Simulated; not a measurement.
Input and command of a calculation (plane waves; scalar-relativistic PAW potentials unless the input names others):

```yaml
crystal:
  lattice:
    - [5.4067150353, 0.0, 0.0]
    - [0.0, 5.4067150353, 0.0]
    - [0.0, 0.0, 5.4067150353]
  atoms:
    - { symbol: Ca, position: [0.0, 0.5, 0.5] }
    - { symbol: Ca, position: [0.5, 0.0, 0.5] }
    - { symbol: Ca, position: [0.5, 0.5, 0.0] }
    - { symbol: "Y", position: [0.0, 0.0, 0.0] }
basis:
  ecutwfc: 420
kpoints:
  mp_grid: { grid: [8, 8, 8] }
hamiltonian:
  xc: pbe
scf:
  occupations: { method: gaussian, width: 0.1 }
  NELM: 0.3
  max_iter: 50
output:
  forces: true
  eigenvalues: true
  stress: true
```

```bash
dft run input.yaml --threads 1 --pin off --max-ram 2560MiB --backend cpu --events-out ev --progress --plain --runs-dir out
```

**Question.** What will the program do with this input?

**Answer.** The program refuses it, because of a keyword of another program (scf.NELM: not typed → 0.3). Without that key it is accepted.

Abridged log:
```
Error: YAML parse error: error: line 19 column 3: unknown field `NELM`, expected one of max_iter, algorithm, n_extra_bands, self_checks, convergence, lower_state_search, omitted_lower_state_checks, lower_solution_reach, mixing, occupations, eigensolver, initial_density, exx
  --> <input>:19:3
   |
17 | scf:
18 |   occupations: { method: gaussian, width: 0.1 }
19 |   NELM: 0.3
   |   ^ unknown field `NELM`, expected one of max_iter, algorithm, n_extra_bands, self_checks, convergence, lower_state_search, omitted_lower_state_checks, lower_solution_reach, mixing, occupations, eigensolver, initial_density, exx
20 |   max_iter: 50
21 | output:
   |
```